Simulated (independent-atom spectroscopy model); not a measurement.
Calculated: angle-resolved photoelectron peak ratio of a uniform film on a substrate, with effective attenuation lengths from TPP-2M inelastic mean free paths (nominal band gaps) corrected for elastic scattering by the single-scattering albedo, Dirac-Hartree-Slater cross sections, magic-angle geometry in the dipole approximation. Angles are from the surface normal. Film Be (1.72 g/cm³) on SrTiO₃ (5.12 g/cm³), photon energy 1486.7 eV, peaks Be 1s (film) and O 1s (substrate).

Attenuation lengths: 3.10 nm for the film peak in the film, 2.30 nm for the substrate peak in the film and 1.58 nm in the substrate.

Question: The model is R = R∞·[1 − exp(−d/(L_f cos θ))]/exp(−d/(L_s cos θ)), with L_f and L_s the lengths of the film and substrate peaks in the film, and R∞ = 0.2969 the ratio of the two bulk signals. How thick is the film?

```
emission angle (°)  film/substrate ratio
                 0                  6.45
                10                  6.80
                20                  8.03
                30                  10.9
                40                  17.9
                45                  25.6
                50                  40.6
                55                  74.5
```

Answer: d = 7.3 nm. At normal emission 1 − exp(−d/L_f) = 0.905 and exp(−d/L_s) = 0.0416, which gives R ≈ 6.45.
